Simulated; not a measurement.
# Migration: Mg started in the widest void in zincblende InP, 65 atoms, charge 0

Method: DFT, PBEsol, PAW, plane waves.

Command:

```sh
dft run in.yaml --threads 11 --pin off --max-ram 161500MiB --runs-dir r --events-out ev --progress --plain --backend cuda --devices 0, --max-vram 75GiB
```

The input less its lattice and atoms:

```yaml
crystal:
  symmetry: { detect: false }
kpoints:
  mp_grid: { grid: [1, 1, 1], shift: [0.25, 0.25, 0.25] }
hamiltonian:
  xc: pbesol
scf:
  occupations: { method: fermi_dirac, width: 0.01 }
neb:
  images: 5
  f_tol: 0.06
  max_iterations: 90
  relax_end_points: true
```

First end, relaxed:

```xyz
65
Lattice="11.7560 0.0000 0.0000 0.0000 11.7560 0.0000 0.0000 0.0000 11.7560" Properties=species:S:1:pos:R:3 pbc="T T T"
In    0.0216    0.0152    0.0207
In   11.7335   11.7271    5.8902
In   11.7335    5.8846   11.7325
In    0.0577    5.8818    5.8872
In    5.8911   11.7270   11.7326
In    5.8882    0.0514    5.8873
In    5.8881    5.8817    0.0574
In    6.0135    6.0071    6.0125
In    2.9626    2.9563    0.0387
In    2.7043    2.6979    6.0537
In    2.9863    8.8757   11.7137
In    2.9643    8.7902    5.8655
In    8.8821    2.9799   11.7138
In    8.7965    2.9581    5.8654
In    8.8263    8.8199    0.0089
In    8.8436    8.8373    5.8597
In    2.9631    0.0329    2.9620
In    2.9861   11.7081    8.8813
In    2.7032    6.0485    2.7027
In    2.9646    5.8603    8.7958
In    8.8819   11.7080    2.9854
In    8.8261    0.0033    8.8254
In    8.7962    5.8600    2.9639
In    8.8436    5.8540    8.8429
In    0.0391    2.9567    2.9620
In   11.7145    2.9797    8.8813
In   11.7144    8.8757    2.9853
In    0.0096    8.8198    8.8255
In    6.0549    2.6971    2.7026
In    5.8665    2.9581    8.7959
In    5.8662    8.7897    2.9639
In    5.8605    8.8373    8.8429
P     1.4870    1.4807    1.4868
P     1.3320    1.3256    7.5666
P     1.3314    7.5617    1.3305
P     1.4948    7.3597    7.3652
P     7.5680    1.3250    1.3306
P     7.3661    1.4887    7.3652
P     7.3662    7.3598    1.4942
P     7.4432    7.4368    7.4426
P     4.4177    4.4115    1.5838
P     4.3885    4.3821    7.2440
P     4.4328   10.3048    1.4980
P     4.4224   10.2927    7.3302
P    10.3112    4.4265    1.4980
P    10.2991    4.4161    7.3303
P    10.2994   10.2930    1.4660
P    10.2824   10.2760    7.3607
P     4.4183    1.5781    4.4173
P     4.4324    1.4924   10.3107
P     4.3876    7.2378    4.3875
P     4.4230    7.3246   10.2984
P    10.3116    1.4924    4.4315
P    10.2990    1.4605   10.2986
P    10.2988    7.3248    4.4216
P    10.2826    7.3550   10.2818
P     1.5844    4.4117    4.4172
P     1.4989    4.4262   10.3104
P     1.4988   10.3053    4.4315
P     1.4668   10.2927   10.2986
P     7.2442    4.3814    4.3874
P     7.3309    4.4164   10.2983
P     7.3309   10.2924    4.4216
P     7.3615   10.2761   10.2818
Mg    4.3558    4.3493    4.3544
```

The last end differs by the jump below and was relaxed too.

Atom 65 (Mg) jumps. The converged band:

| image | path length (Å) | energy (eV) | x of the mover (Å) | y (Å) | z (Å) |
| --- | --- | --- | --- | --- | --- |
| 0 | 0.00 | 0.000 | 4.356 | 4.349 | 4.354 |
| 1 | 0.46 | 0.070 | 4.210 | 4.204 | 4.209 |
| 2 | 0.92 | 0.281 | 3.986 | 3.979 | 3.985 |
| 3 | 1.37 | 0.438 | 3.736 | 3.729 | 3.735 |
| 4 | 1.94 | 0.177 | 3.424 | 3.418 | 3.423 |
| 5 | 2.51 | -0.323 | 3.129 | 3.123 | 3.128 |
| 6 | 3.09 | -0.489 | 2.949 | 2.942 | 2.948 |

Highest image (3):

```
In P Mg
1.0
    11.75602    0.00000    0.00000
     0.00000   11.75602    0.00000
     0.00000    0.00000   11.75602
In P Mg
32 32 1
Direct
  0.00283 0.00229 0.00276
  0.99555 0.99501 0.49919
  0.99555 0.49872 0.99549
  0.99963 0.50548 0.50595
  0.49926 0.99501 0.99549
  0.50602 0.99909 0.50595
  0.50602 0.50548 0.99956
  0.49517 0.49463 0.49510
  0.25230 0.25176 0.00149
  0.23672 0.23618 0.52431
  0.25218 0.75394 0.99689
  0.25113 0.75148 0.50086
  0.75448 0.25163 0.99689
  0.75202 0.25058 0.50086
  0.75149 0.75095 0.99949
  0.74688 0.74634 0.49963
  0.25230 0.00102 0.25224
  0.25217 0.99642 0.75441
  0.23671 0.52384 0.23665
  0.25112 0.50039 0.75196
  0.75448 0.99642 0.25211
  0.75149 0.99902 0.75142
  0.75202 0.50039 0.25106
  0.74688 0.49915 0.74681
  0.00156 0.25176 0.25224
  0.99696 0.25163 0.75441
  0.99696 0.75394 0.25211
  0.99956 0.75095 0.75142
  0.52438 0.23617 0.23665
  0.50093 0.25058 0.75196
  0.50093 0.75148 0.25106
  0.49969 0.74634 0.74681
  0.12859 0.12805 0.12852
  0.11325 0.11271 0.63792
  0.11325 0.63746 0.11318
  0.12808 0.62783 0.62831
  0.63800 0.11271 0.11318
  0.62837 0.12754 0.62831
  0.62837 0.62783 0.12801
  0.62021 0.61967 0.62014
  0.37978 0.37924 0.12646
  0.37279 0.37225 0.62603
  0.37564 0.87580 0.12632
  0.37648 0.87602 0.62605
  0.87634 0.37510 0.12632
  0.87657 0.37594 0.62605
  0.87680 0.87626 0.12422
  0.87183 0.87129 0.62512
  0.37977 0.12599 0.37971
  0.37564 0.12585 0.87627
  0.37279 0.62555 0.37272
  0.37648 0.62558 0.87650
  0.87633 0.12585 0.37557
  0.87681 0.12375 0.87674
  0.87657 0.62557 0.37642
  0.87182 0.62465 0.87176
  0.12653 0.37923 0.37971
  0.12639 0.37510 0.87627
  0.12639 0.87579 0.37557
  0.12429 0.87626 0.87673
  0.62609 0.37225 0.37272
  0.62612 0.37594 0.87650
  0.62611 0.87603 0.37642
  0.62519 0.87128 0.87176
  0.31776 0.31722 0.31769
```

**Question.** What are the barriers forward and back?

**Answer.** 0.438 eV forward and 0.927 eV back, at the single k point (¼, ¼, ¼) without its symmetry partners. The two differ because the ends are different sites or relaxed into different distortions; from the lower end the barrier is the larger one. The one k point singles out an axis, so the ends can be distorted along it and jumps that symmetry makes equal can differ. 

Time: 83 s of wall time on one NVIDIA H100 with 11 processor threads, on a host shared with other runs; peak host memory 2.5 GiB.
